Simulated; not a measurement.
CaO (rock salt, space group No. 225), PBEsol in a plane-wave PAW code: ε∞ = 3.86, cell volume 27.08 Å³. Infrared-active transverse modes:

```
ω_TO (cm⁻¹)  oscillator strength S_xx (e²/amu)
-----------  ---------------------------------
272.9                                   0.4874
```

Task: Compute the static dielectric constant.

Result: Each mode adds (4.921e7/V) S/ω²: 11.89. So ε0 = 15.7.

Task: What LO frequency does the Lyddane–Sachs–Teller relation give?

Result: ω_LO = ω_TO √(ε0/ε∞) = 552 cm⁻¹.

Space group Fm-3m (rock salt). The PBEsol relaxation kept the symmetry of its start; phonons on a q-mesh show no instability. The volume moved by -56 % from the start of the relaxation.

Potentials: the earlier of the program's two PAW sets. The files were generated under PBE; for other functionals the program regenerates the frozen cores, and for LDA and PBEsol the local potential too.
